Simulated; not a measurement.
# Is this TaGe₃W₄ stable against decomposition?

Level of theory: DFT PBE, scalar-relativistic, plane waves, PAW. All cells share a 420 eV cutoff and Γ-centred k meshes spaced about 0.3 Å⁻¹ or finer (0.25 for metals, 2π included). No spin polarisation.

Energies over the elements count from the elements' standard structures at the same level, with no fitted energy shifts.

These are static total energies at zero pressure. These runs have no spin–orbit coupling, which can matter for Ta and W.

The competitors are the elements and 8 reference phases of this chemical system (from databases or known types: Ge2W, Ge3W5, Ta3Ge, Ta3W, Ta5Ge3, TaGe2, TaW, TaW3), relaxed at the same level; other known phases may be missing.

The candidate was reached from: a cell proposed by chemical analogy.

```
Ta Ge W
1.0
    -4.93903    4.93903    2.58218
     4.93903   -4.93903    2.58218
     4.93903    4.93903   -2.58218
Ta Ge W
2 6 8
Direct
  0.75000 0.25000 0.50000
  0.25000 0.75000 0.50000
  0.25000 0.25000 0.00000
  0.75000 0.75000 0.00000
  0.32580 0.17420 0.50000
  0.17420 0.67420 0.84839
  0.82580 0.32580 0.15161
  0.67420 0.82580 0.50000
  0.22993 0.93144 0.16137
  0.56856 0.27007 0.83863
  0.27007 0.43144 0.70151
  0.93144 0.77007 0.70151
  0.72993 0.56856 0.29849
  0.06856 0.22993 0.29849
  0.77007 0.06856 0.83863
  0.43144 0.72993 0.16137
```

**Question.** Into what would it decompose?

**Answer.** Its formation energy is 0.106 eV/atom. The lowest competing mixture at this composition is this:

```csv
phase,space group,source,share of atoms,ΔE_f (eV/atom)
Ge,-,element,0.1250,-0.0032
W,-,element,0.5000,0.000
TaGe2,P6_222 (No. 180),COD,0.3750,-0.223
```

The lowest database cell of Ge (-0.0032) lies slightly below the reference, hence the non-zero entry.

The mixture lies at -0.084 eV/atom, and the candidate lies 190 meV/atom above it. The candidate matches no cell in the subsets of the Crystallography Open Database and the Materials Project at hand. It is metastable at best. Phonons aren't part of this comparison. It holds Ge–Ge chains (shortest 2.58 Å).
